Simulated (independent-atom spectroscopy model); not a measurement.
# X-ray reflectivity of Cu / Ga₂O₃ / BN / ZrO₂ / Si

Model calculation of the specular X-ray reflectivity by Parratt recursion with Névot-Croce roughness and Henke factors; no beam divergence or background; θ is the grazing angle of incidence, not 2θ. Photon energy 10000 eV; layers from the top.

```tsv
layer	density (g/cm³)	thickness (nm)	roughness of its top (nm)
Cu	8.91	1.96	0.54
Ga₂O₃	5.27	24.1	0.65
BN	1.79	1.61	0.54
ZrO₂	5.29	31.4	0.14
Si	2.33	substrate	0.23
```

| θ (°) | log₁₀ R |
| --- | --- |
| 0.06 | -0.02 |
| 0.07 | -0.02 |
| 0.08 | -0.02 |
| 0.09 | -0.03 |
| 0.1 | -0.03 |
| 0.11 | -0.03 |
| 0.12 | -0.04 |
| 0.13 | -0.04 |
| 0.14 | -0.04 |
| 0.15 | -0.05 |
| 0.16 | -0.05 |
| 0.17 | -0.06 |
| 0.18 | -0.06 |
| 0.19 | -0.07 |
| 0.2 | -0.08 |
| 0.21 | -0.08 |
| 0.22 | -0.09 |
| 0.23 | -0.11 |
| 0.24 | -0.14 |
| 0.25 | -0.36 |
| 0.26 | -0.32 |
| 0.27 | -0.44 |
| 0.28 | -1.03 |
| 0.29 | -0.88 |
| 0.3 | -1.51 |
| 0.31 | -1.15 |
| 0.32 | -0.76 |
| 0.33 | -0.81 |
| 0.34 | -1.12 |
| 0.35 | -1.31 |
| 0.36 | -1.21 |
| 0.37 | -1.34 |
| 0.38 | -1.95 |
| 0.39 | -2.12 |
| 0.4 | -1.42 |
| 0.41 | -1.24 |
| 0.42 | -1.30 |
| 0.43 | -1.48 |
| 0.44 | -1.55 |
| 0.45 | -1.46 |
| 0.46 | -1.46 |
| 0.47 | -1.68 |
| 0.48 | -2.28 |
| 0.49 | -2.74 |
| 0.5 | -2.00 |
| 0.51 | -1.75 |
| 0.52 | -1.75 |
| 0.53 | -1.85 |
| 0.54 | -1.84 |
| 0.55 | -1.72 |

The reflectivity stays below one half from 0.25° on. Away from its ends the grid shows 8 minima deeper than 0.02 in log₁₀ R, and log₁₀ R is -1.7 at 0.55°.
